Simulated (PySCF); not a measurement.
C2 (SMILES [C]=[C]): values from several kinds of calculation

| quantity | value | level | conditions |
|---|---|---|---|
| dipole moment | 0.00 D | B3LYP/def2-TZVPD, PySCF | [1] |
| highest occupied level | -9.07 eV | B3LYP/def2-TZVPD, PySCF | [1] |
| highest occupied level | -11.82 eV | ωB97X/def2-TZVPD, PySCF | [1] |
| mean static polarisability | 48.3 bohr³ | B3LYP/def2-TZVPD, PySCF | [1] |
| mean static polarisability | 48.9 bohr³ | ωB97X/def2-TZVPD, PySCF | [1] |
| orbital gap | 1.78 eV | B3LYP/def2-TZVPD, PySCF | [1] |
| orbital gap | 7.09 eV | ωB97X/def2-TZVPD, PySCF | [1] |

[1] gas phase, spin-restricted closed-shell singlet, geometry PBE0-D3(BJ)/def2-TZVPD. Singlet C2 has strong multireference character, which a single closed-shell determinant describes poorly.

Each value carries the errors of the level beside it; levels differ from row to row.
